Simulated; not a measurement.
A starting guess for Sc₂SiB₂:

```
CELL_PARAMETERS angstrom
      3.08052     0.00000     0.00000
     -1.54026     2.66781     0.00000
      0.00000     0.00000     7.93900
ATOMIC_POSITIONS crystal
  Sc 0.33333 0.66667 0.69940
  Sc 0.33333 0.66667 0.30060
  Si 0.00000 0.00000 0.00000
  B  0.00000 0.00000 0.50000
  B  0.66667 0.33333 0.50000
```

Q: What pressure and largest force component does DFT-PBEsol with PAW potentials find here?

A: 6.4 GPa and 2.48 eV/Å.

Q: Cell and atoms are relaxed under the start's symmetry. What changes?

A: The volume grows by 0.8 % and the energy changes by -82 meV/atom; space group P-6m2. Structure at the end of this first relaxation, on a coarse k-mesh:
```
CELL_PARAMETERS angstrom
      3.13195     0.00000     0.00000
     -1.56598     2.71235     0.00000
      0.00000     0.00000     7.73838
ATOMIC_POSITIONS crystal
  Sc 0.33333 0.66667 0.72033
  Sc 0.33333 0.66667 0.27967
  Si 0.00000 0.00000 0.00000
  B  0.00000 0.00000 0.50000
  B  0.66667 0.33333 0.50000
```

The start of the workflow was typed in or built on a structure type; neither database checked (COD, Materials Project) lists it. Its standing as an ambient phase is unchecked. Symmetry was held in the PBEsol relaxation; whether a distortion lowers the energy is not shown. The run is not spin-polarised.

Potentials: the earlier of the program's two PAW sets. The files were generated under PBE; for other functionals the program regenerates the frozen cores, and for LDA and PBEsol the local potential too.
